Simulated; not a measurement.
# Varying the input for BaIrO3

The reference input for the program (plane-wave DFT with PAW):

```yaml
crystal:
  lattice:
    - [4.1009, 0.0, 0.0]
    - [0.0, 4.1009, 0.0]
    - [0.0, 0.0, 4.1009]
  atoms:
    - { symbol: Ba, position: [0.5, 0.5, 0.5] }
    - { symbol: Ir, position: [0.0, 0.0, 0.0], spin: 1.0 }
    - { symbol: O, position: [0.5, 0.0, 0.0] }
    - { symbol: O, position: [0.0, 0.5, 0.0] }
    - { symbol: O, position: [0.0, 0.0, 0.5] }
basis:
  ecutwfc: 420
kpoints:
  mp_grid: { grid: [4, 4, 4] }
hamiltonian:
  xc: pbe
scf:
  occupations: { method: gaussian, width: 0.1 }
  lower_state_search: "off"
output:
  forces: true
  stress: true
  eigenvalues: true
  populations: true
magnetization:
  spin_polarized: true
```

Command:

```bash
dft run input.yaml --threads 1 --pin off --max-ram 1331MiB --backend cpu --events-out ev --progress --plain --runs-dir out
```

The run converges in 15 SCF iterations on 10 irreducible k-points: pressure -4.02 GPa, no gap, cell moment 0.87 μB.

The inputs are trials, many of them unsound on purpose. Their numbers show the effect of the settings and aren't properties of the material. Each trial's input is given as a difference from the reference's; energies are extrapolated to zero smearing where there is one, and pressure is positive in compression.

Trial 1 (atom left out):

```diff
 crystal:
   atoms:
-    - { symbol: Ir, position: [0.0, 0.0, 0.0], spin: 1.0 }
-    - { symbol: O, position: [0.5, 0.0, 0.0] }
+    - { symbol: Ir, position: [0.0, 0.0, 0.0] }
-basis:
-  ecutwfc: 420
+basis: {}
 kpoints:
-  mp_grid: { grid: [4, 4, 4] }
+  mp_grid: { grid: [1, 1, 1] }
 hamiltonian:
-  xc: pbe
+  xc: pbesol
 scf:
-  lower_state_search: "off"
+  n_extra_bands: 1
 output:
-  populations: true
```

What happens?

The run converges in 12 SCF iterations on 1 irreducible k-point: pressure -1.10 GPa, no gap, cell moment 1.00 μB. It warns that no starting moments were given; that the state wasn't tested for a lower one.

Trial 2:

```diff
 crystal:
   atoms:
-    - { symbol: Ir, position: [0.0, 0.0, 0.0], spin: 1.0 }
-    - { symbol: O, position: [0.5, 0.0, 0.0] }
-    - { symbol: O, position: [0.0, 0.5, 0.0] }
-    - { symbol: O, position: [0.0, 0.0, 0.5] }
+    - { symbol: Ir, position: [0.0, 0.0, 0.0], spin: 0.43 }
+    - { symbol: O, position: [0.5, 0.0, 0.0], spin: 0.11 }
+    - { symbol: O, position: [0.0, 0.5, 0.0], spin: 0.11 }
+    - { symbol: O, position: [0.0, 0.0, 0.5], spin: 0.11 }
 basis:
-  ecutwfc: 420
+  ecutwfc: "10 Ha"
+  ecutrho_ratio: 6
 kpoints:
-  mp_grid: { grid: [4, 4, 4] }
+  mp_grid: { grid: [2, 2, 2] }
 scf:
+  mixing: { algorithm: msr1 }
+  max_iter: 60
```

How does this run end?

The run converges in 19 SCF iterations on 4 irreducible k-points: energy 929 meV per atom above the reference, pressure 0.15 GPa, no gap, cell moment 1.50 μB. It warns that the cutoff lies under the recommended one, 420 eV for these potentials.

Trial 3:

```diff
 crystal:
   atoms:
-    - { symbol: Ir, position: [0.0, 0.0, 0.0], spin: 1.0 }
-    - { symbol: O, position: [0.5, 0.0, 0.0] }
-    - { symbol: O, position: [0.0, 0.5, 0.0] }
-    - { symbol: O, position: [0.0, 0.0, 0.5] }
+    - { symbol: Ir, position: [0.0, 0.0, 0.0], spin: 0.43 }
+    - { symbol: O, position: [0.5, 0.0, 0.0], spin: 0.11 }
+    - { symbol: O, position: [0.0, 0.5, 0.0], spin: 0.11 }
+    - { symbol: O, position: [0.0, 0.0, 0.5], spin: 0.11 }
 kpoints:
-  mp_grid: { grid: [4, 4, 4] }
+  mp_grid: { grid: [1, 1, 1], shift: [0.5, 0.5, 0] }
 hamiltonian:
-  xc: pbe
+  xc: revpbe
+  hubbard:
+    sites: [{ species: Ir, l: d, u: 6.2, j: 0.62 }]
+    projectors: atomic
```

How does this run end?

The run converges in 13 SCF iterations on 1 irreducible k-point: pressure -1.28 GPa, gap on the sampled k-points 1.04 eV (the reference is a metal, so it comes from the sampling or the changed settings), cell moment 1.00 μB. Under a U the state reached may not be the lowest.

Trial 4:

```diff
 crystal:
   atoms:
-    - { symbol: Ir, position: [0.0, 0.0, 0.0], spin: 1.0 }
-    - { symbol: O, position: [0.5, 0.0, 0.0] }
-    - { symbol: O, position: [0.0, 0.5, 0.0] }
-    - { symbol: O, position: [0.0, 0.0, 0.5] }
+    - { symbol: Ir, position: [0.0, 0.0, 0.0], spin: 0.43 }
+    - { symbol: O, position: [0.5, 0.0, 0.0], spin: 0.11 }
+    - { symbol: O, position: [0.0, 0.5, 0.0], spin: 0.11 }
+    - { symbol: O, position: [0.0, 0.0, 0.5], spin: 0.11 }
+  symmetry: { detect: true }
 basis:
-  ecutwfc: 420
+  ecutwfc: 0
 scf:
-  occupations: { method: gaussian, width: 0.1 }
+  occupations: { method: methfessel_paxton, width: 0.24 }
+  max_iter: 80
+  convergence: { dr2_threshold: "1e-8 eV" }
```

What happens?

The program refuses the input:

```text
Error: invalid value for `basis.ecutwfc`: must be finite and > 0; got 0 eV
```

Trial 5:

```diff
 crystal:
   atoms:
-    - { symbol: Ir, position: [0.0, 0.0, 0.0], spin: 1.0 }
-    - { symbol: O, position: [0.5, 0.0, 0.0] }
-    - { symbol: O, position: [0.0, 0.5, 0.0] }
-    - { symbol: O, position: [0.0, 0.0, 0.5] }
+    - { symbol: Ir, position: [0.0, 0.0, 0.0], spin: 0.43 }
+    - { symbol: O, position: [0.5, 0.0, 0.0], spin: 0.11 }
+    - { symbol: O, position: [0.0, 0.5, 0.0], spin: 0.11 }
+    - { symbol: O, position: [0.0, 0.0, 0.5], spin: 0.11 }
 hamiltonian:
-  xc: pbe
+  xc: lda
```

What does the program give?

The run converges in 18 SCF iterations on 10 irreducible k-points: pressure -16.05 GPa, no gap, cell moment 0.00 μB. It warns that the starting moments were lost.

Wall-clock times, where recorded: PBEsol single point (4 atoms), 4.3 s; revPBE+U single point (5 atoms), 4.9 s; PBE single point (2 runs, 5 atoms), 6.2 to 12 s each; LDA single point (5 atoms), 13 s. They ran on one thread (processor not recorded). The times give a sense of scale, and aren't a controlled comparison. The program was a development build.
